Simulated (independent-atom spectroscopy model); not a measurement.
# Angle-resolved photoemission from 2.5 nm Al on MgO

Simulated: angle-resolved photoelectron peak ratio of a uniform film on a substrate, with effective attenuation lengths from TPP-2M inelastic mean free paths (nominal band gaps) corrected for elastic scattering by the single-scattering albedo, Dirac-Hartree-Slater cross sections, magic-angle geometry in the dipole approximation. Angles are from the surface normal. Film Al (2.63 g/cm³) on MgO (3.58 g/cm³), photon energy 1486.7 eV, peaks Al 2s (film) and Mg 1s (substrate).

Attenuation lengths: 2.79 nm for the film peak in the film, 0.549 nm for the substrate peak in the film and 0.545 nm in the substrate.

The ratio is R = R∞·[1 − exp(−d/(L_f cos θ))]/exp(−d/(L_s cos θ)), with L_f and L_s the first two lengths and R∞ = 0.3701 the ratio of the bulk signals, which holds the third.

```tsv
emission angle (°)	film/substrate ratio
0	20.8
10	22.6
20	29.0
30	45.9
40	97.5
45	167
```
